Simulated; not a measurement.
GdAg:
```yaml
crystal:
  lattice:
    - [3.60951, 0.00000, 0.00000]
    - [0.00000, 3.60951, 0.00000]
    - [0.00000, 0.00000, 7.49032]
  atoms:
    - { symbol: Ag, position: [0.00000, 0.00000, 0.75000] }
    - { symbol: Gd, position: [0.50000, 0.50000, 0.00000], spin: 7.5 }
    - { symbol: Ag, position: [0.00000, 0.00000, 0.25000] }
    - { symbol: Gd, position: [0.50000, 0.50000, 0.50000], spin: -7.5 }
```

Relaxed with r²SCAN. Special points in fractions of this cell's reciprocal vectors: Γ (0.000, 0.000, 0.000); X (0.000, 0.500, 0.000); M (0.500, 0.500, 0.000); Z (0.000, 0.000, 0.500); R (0.000, 0.500, 0.500); A (0.500, 0.500, 0.500).

Question: List the band energies nearest the Fermi level at these points for plane-wave PAW r²SCAN.

Answer: In eV from the Fermi level; about four levels below and three above (degenerate sets whole), none deeper than 8.9 eV; points with the same levels are listed once.

```
k                      below                above
---  -----------------------  -------------------
Γ ↑  -4.76 -3.05 -2.56 -0.30       0.76 1.25 1.29
X ↑  -4.52 -2.96 -2.50 -2.26       0.11 0.52 0.62
M ↑  -2.34 -1.55 -1.53 -1.53       0.67 0.67 0.83
Z ↑  -4.86 -4.78 -0.27 -0.16       0.38 1.18 1.29
R ↑  -2.52 -2.47 -1.85 -1.33  0.55 0.92 1.31 1.31
A ↑  -0.81 -0.81 -0.44 -0.44  1.11 1.27 1.31 1.31
```

Space group P4/mmm (nearly CsCl type). The workflow started from an entry of the Crystallography Open Database (COD). Whether it is the stable phase at ambient conditions was not checked. The cell lies within 0.15 Å of space group Pm-3m (CsCl type), so the lower symmetry may be a remainder of the relaxation or due to the spin order. Symmetry was held in the r²SCAN relaxation, as lowered by the spin order; whether a distortion lowers the energy is not shown. Spin order of the final state: antiferromagnetic, chosen from 3 collinear starts compared on coarse meshes (ties went to the first, and starts can fall back to one state), not a proven ground state. Caveat: open 4f shells can settle in a state that is not the lowest. Other orbital occupations within this spin state were not tried. No Hubbard U is applied. Point labels and valley counts follow the cell and symmetry of the run, lower than the named group. Scalar-relativistic: spin–orbit coupling is off unless named, which matters more the heavier the elements.

Potentials: the later of the program's two PAW sets.
